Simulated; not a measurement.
Input file for the unnamed code:

Unnamed-code input:
```yaml
crystal:
  lattice:
    - [2.7400001704, 0.0, 0.0]
    - [-1.3700000852, 2.372909754, 0.0]
    - [0.0, 0.0, 4.39496]
  atoms:
    - { symbol: Tc, position: [0.3333333333, 0.6666666667, 0.75] }
    - { symbol: Tc, position: [0.6666666667, 0.3333333333, 0.25] }
kpoints:
  mp_grid: { grid: [14, 14, 8] }
basis: { xc_grid: 2 }
hamiltonian:
  xc: pbe
  dispersion: d3bj
  pseudopotentials: { kind: paw }
scf:
  occupations: { method: gaussian, width: 0.1 }
relax:
  f_tol: 0.02
  max_steps: 150
  cell: {}
output: { eigenvalues: true }
```

Output (shortened):

```
Relaxation: its limit of steps is 150 (relax.max_steps)
Pseudopotentials: kind: paw
Pseudopotential: Tc, paw, valence charge 15
Functional definition: PBE
Crystal: 2 atoms, lattice volume = 28.575 Å³
Basis set: ecut = 500 eV, 713 PW (Γ), exchange–correlation on 40×40×72 points (8 copies of the dense FFT grid, shifted against one another)
Bands: 19, of which v1, the nominal top of the filled ones, is band 15 counted from 1 (14 counted from 0)
Symmetry: 24 space group operations
Space group: P63/mmc (ITA 194), of the structure as read, at distance tolerance 3.1e-5 Å
k-points: 120 of 1568
Initial density: superposition of atomic densities (chi_scale 0.1, normalization cell)
Initial wavefunctions: pseudopotential atomic-orbital guess
Eigensolver: davidson
Functional: x = pbe(κ = 0.804, μ = 0.2195149727645171), c = pbe(β = 0.06672455060314922)
all-band conjugate gradients solve this SCF's bands
SCF 1 converged in 6 iterations: F = -10797.366530 eV  dr2 = 5.33e-9
relax step   1: F+E_penalty+E_count = -10797.36652954 eV  Δ(F+E_penalty+E_count) = +0.000e0 eV  max|allowed force component| = 3.759e-17 eV/Å  Δτ_max = 0.0000 Å  P = -4.306 GPa  Ω = 28.575 Å³  (6 SCF iters, dr2 threshold 1.00e-7 eV, accepted)
density extrapolation: transplant  |δρ|_rms = 3.023e-2 e/Å³  SAD shift = 4.871e-2 e/Å³
Crystal: 2 atoms, lattice volume = 27.602 Å³
Basis set: ecut = 500 eV, 687 PW (Γ), exchange–correlation on 40×40×72 points (8 copies of the dense FFT grid, shifted against one another)
Initial density: handed on by an earlier stage of this run
Initial wavefunctions: those handed on with the density
SCF 2 converged in 6 iterations: F = -10797.359907 eV  dr2 = 5.79e-12
relax step   2: F+E_penalty+E_count = -10797.35990711 eV  Δ(F+E_penalty+E_count) = +6.622e-3 eV  max|allowed force component| = 1.735e-17 eV/Å  Δτ_max = 0.0000 Å  P = +6.869 GPa  Ω = 27.602 Å³  energy of the carried Pulay correction = +2.555e-5 eV  (6 SCF …
density extrapolation: transplant  |δρ|_rms = 3.114e-2 e/Å³  SAD shift = 2.984e-2 e/Å³
Crystal: 2 atoms, lattice volume = 28.192 Å³
Basis set: ecut = 500 eV, 699 PW (Γ), exchange–correlation on 40×40×72 points (8 copies of the dense FFT grid, shifted against one another)
SCF 3 converged in 6 iterations: F = -10797.372013 eV  dr2 = 2.41e-12
relax step   3: F+E_penalty+E_count = -10797.37201298 eV  Δ(F+E_penalty+E_count) = -5.483e-3 eV  max|allowed force component| = 2.833e-17 eV/Å  Δτ_max = 0.0000 Å  P = -0.152 GPa  Ω = 28.192 Å³  energy of the carried Pulay correction = +9.949e-6 eV  (6 SCF iters, accepted)
density extrapolation: transplant  |δρ|_rms = 3.059e-2 e/Å³  SAD shift = 7.945e-4 e/Å³
Crystal: 2 atoms, lattice volume = 28.178 Å³
SCF 4 converged in 6 iterations: F = -10797.372023 eV  dr2 = 2.24e-14
relax step   4: F+E_penalty+E_count = -10797.37202338 eV  Δ(F+E_penalty+E_count) = -1.040e-5 eV  max|allowed force component| = 2.197e-17 eV/Å  Δτ_max = 0.0000 Å  P = +0.007 GPa  Ω = 28.178 Å³  energy of the carried Pulay correction = +1.032e-5 eV  (6 SCF …
Crystal: 2 atoms, lattice volume = 28.178 Å³
Basis set: ecut = 500 eV, 699 PW (Γ), exchange–correlation on 40×40×64 points (8 copies of the dense FFT grid, shifted against one another)
Initial wavefunctions: pseudopotential atomic-orbital guess (no wavefunctions were taken with the density)
SCF 5 converged in 7 iterations: F = -10797.372017 eV  dr2 = 5.44e-16
relax step   5: F+E_penalty+E_count = -10797.37201739 eV  Δ(F+E_penalty+E_count) = +5.984e-6 eV  max|allowed force component| = 1.793e-17 eV/Å  Δτ_max = 0.0000 Å  P = +0.005 GPa  Ω = 28.178 Å³  stress off target by 1.98e-2 GPa  SCF on the basis re-selected at …
SCF converged after 7 iterations
Stability not checked: this state was not tested for a lower state beside it, because too few of the mixer's solves of this state at the end of the SCF gave a …
Free energy (F): -10797.372017 eV
Harris-Foulkes:  -10797.372017 eV  (|F-HF|=0.00e0)
Internal energy: -10797.361436 eV  (E = F + TS)
E sigma→0 (E₀):  -10797.366727 eV
Entropy (-TS):   -0.010582 eV (-5.291 meV/atom)
Fermi energy:    22.751959 eV
--- Per-component energies (eV) ---
  E_band       = -84.942707
  E_kinetic    = 1249.381800
  E_local      = -2339.574516  (includes V_loc(G=0)·N_el)
  E_nonlocal   = 572.302487
  E_hartree    = 632.412075
  E_xc         = -479.886796
  E_vxc        = -591.138022  (∫ρ·V_xc dr)
  E_paw        = -6556.599316  (= ΣΔE_a)
  E_vpaw       = -240.738545  (= ΣTr[D̂ρ^β])
  E_aug_tail   = -0.000058  (compensation charges beyond the density's cutoff)
  E_ewald      = -3874.103611
  E_disp       = -1.293499  (pairwise vdW)
  E_smearing   = -0.010582  (= −TS)
  E_closure    =  0.000000  (closes the sum)
  Σ components = -10797.372017   (vs F -10797.372017, Δ=0.00e0)
--- Forces (eV/Å), atoms counted from 1 ---
  atom   1  Tc     0.00000000     0.00000000     0.00000000
  atom   2  Tc     0.00000000     0.00000000     0.00000000
  max |Σ_I F_I| component: 1.16e-18 eV/Å
--- Stress (GPa, compression-positive) ---
        0.017309       0.000000       0.000000
        0.000000       0.017309       0.000000
        0.000000       0.000000      -0.019787
  P = ⅓ Tr σ = 0.0049 GPa (0.049 kbar)
  The stress holds the Pulay correction. Without it, at fixed plane waves, as pw.x and ABINIT print it: P = 0.0008 GPa
  The stress includes an estimate of the error left by incomplete SCF convergence (largest component  0.0000 GPa; it does not cover the PAW one-centre terms).
--- Band table (eV; the first three rows and the last of 120) ---
  k-point 0: bands = ["-44.0234", "-43.7648", "-16.6801", "-15.5136", "-15.5136", "-15.3162", "-15.3162", "-15.2722", "15.4158", "17.2576", "21.1886", "21.1886", "21.2788", "21.9294", "21.9294", "22.6344", "22.6344", "24.5233", "25.3689"]
  k-point 1: bands = ["-44.0137", "-43.7749", "-16.6294", "-15.5062", "-15.5062", "-15.3291", "-15.3238", "-15.3238", "15.5912", "17.3135", "21.0989", "21.0989", "21.1847", "21.8232", "21.8232", "22.8723", "22.8723", "24.0128", "25.3824"]
  k-point 2: bands = ["-43.9862", "-43.8034", "-16.4840", "-15.4895", "-15.4850", "-15.4850", "-15.3454", "-15.3454", "16.0828", "17.4487", "20.9526", "20.9702", "20.9702", "21.5662", "21.5662", "22.8528", "23.4230", "23.4230", "25.3468"]
  k-point 119: bands = ["-43.7297", "-43.7297", "-16.4092", "-16.4092", "-16.0690", "-16.0690", "-15.5221", "-15.5221", "18.7170", "18.7170", "19.5522", "19.5522", "20.9668", "20.9668", "22.7354", "22.7354", "25.4817", "25.4817", "31.8593"]
  band table: 19 of 19 bands, residual norms ≤ 1.0e-3 eV
--- Relaxed structure (4 steps of the walk, 3 accepted, 1 SCFs on fresh bases) ---
  F+E_penalty+E_count = -10797.37201739 eV   max|allowed force component| = 1.793e-17 eV/Å   (the final SCF, on the basis selected at the relaxed cell)
to start a new deck from the relaxed geometry:
  cell:  # Å, volume = 28.1777 Å³
    - [2.728931199952117, 0.0, 0.0]
    - [-1.3644655999760584, 2.3633237443384845, -4.360166183124066e-19]
    - [0.0, -8.075636225154495e-19, 4.369071308796243]
  atoms:
    - { symbol: Tc, position: [0.3333333333333333, 0.6666666666666666, 0.7499999999999999] }
    - { symbol: Tc, position: [0.6666666666666666, 0.3333333333333333, 0.24999999999999997] }
```

Cost: around 23 core-seconds (rough) on shared cores.

Space group P6_3/mmc (hcp (Mg type)). The cell was relaxed with PBE+D3(BJ) under the symmetry of its start. No spin polarisation was allowed. The pairwise dispersion correction was not fitted to metals. Scalar-relativistic: spin–orbit coupling is off unless named, which matters more the heavier the elements.

Potentials: the later of the program's two PAW sets.

The unnamed code is a plane-wave DFT program.
